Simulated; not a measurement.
Starting cell, ZrS$_{2}$ (CdI2 type):

```
CELL_PARAMETERS angstrom
      3.63510     0.00000     0.00000
     -1.81755     3.14809     0.00000
      0.00000     0.00000     5.71982
ATOMIC_POSITIONS crystal
  Zr 0.00000 0.00000 0.00000
  S  0.33333 0.66667 0.25534
  S  0.66667 0.33333 0.74466
```

In this cell atom 1 (Zr, nearest neighbour S at 2.557 Å; its periodic images, 3.6 Å or more away, move with it) is moved by s along Cartesian x, unit vector (1.000, 0.000, 0.000); all other atoms and the cell stay fixed.

All values below come from PBE-D3(BJ) (plane waves to 420 eV, PAW, scalar-relativistic). k mesh 8×8×5 (Γ-centred), Fermi-Dirac smearing 0.05 eV. E stands for the smeared free energy. The PAW data are the program's earlier set. ZrS2 is run without spin polarisation. ZrS2 was relaxed with its symmetry unable to fall. ΔE is measured from the undisplaced structure.

```csv
s (Å),ΔE (meV/cell)
-0.510,withheld
-0.408,478
-0.306,228
-0.204,85
-0.102,18
0.000,0
0.102,18
0.204,85
0.306,228
0.408,478
0.510,withheld
```

**Question.** Fit an even polynomial form (powers 2, 4) to the given rows and predict ΔE at s = 0.510.

**Answer.** Least squares on the 9 given rows: ΔE = (1825)·s² + (6300)·s⁴, in meV/cell with s in Å; root-mean-square residual 1.5 meV/cell. At 0.510 the fit gives 901 meV/cell; the calculation gives 866 meV/cell, so the extrapolation is off by 35 (+4.0 %). The quadratic term alone would give 475 meV/cell.

(A displaced cell: forces are minus the slopes of the energy, force constants its curvatures, and phonons follow from these.)
